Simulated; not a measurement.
Cu₃N (ReO3 type, space group Pm-3m)

```yaml
crystal:
  lattice:
    - [3.78721, 0.00000, 0.00000]
    - [0.00000, 3.78721, 0.00000]
    - [0.00000, 0.00000, 3.78721]
  atoms:
    - { symbol: N, position: [0.00000, 0.00000, 0.00000] }
    - { symbol: Cu, position: [0.50000, 0.00000, 0.00000] }
    - { symbol: Cu, position: [0.00000, 0.00000, 0.50000] }
    - { symbol: Cu, position: [0.00000, 0.50000, 0.00000] }
```

The relaxed cell is deformed in two ways at once: its volume V is scaled, and at that volume it is stretched along z (the c axis of the conventional cell) so that c/a changes. Fractional atomic positions are held.

All values below come from r2SCAN (plane waves to 500 eV, PAW, scalar-relativistic). k mesh 9×9×9 (Γ-centred), Fermi-Dirac smearing 0.05 eV. Stress and pressure are positive under compression. Cu3N is run without spin polarisation. Cu3N was relaxed with its symmetry unable to fall.

At one point of the scan the stress tensor (GPa) is:

```
   -6.7      0.0      0.0
    0.0     -6.7      0.0
    0.0      0.0      0.7
```

Question: Which point is it?
A) V/V₀ = 1.040, (c/a)/(c/a)₀ = 1.020
B) V/V₀ = 1.040, (c/a)/(c/a)₀ = 0.980
C) V/V₀ = 1.020, (c/a)/(c/a)₀ = 0.960
D) V/V₀ = 1.040, (c/a)/(c/a)₀ = 0.960

Answer: D, V/V₀ = 1.040, (c/a)/(c/a)₀ = 0.960

(A scan under strain: stresses follow from slopes of the energy per volume, elastic moduli from its curvatures.)
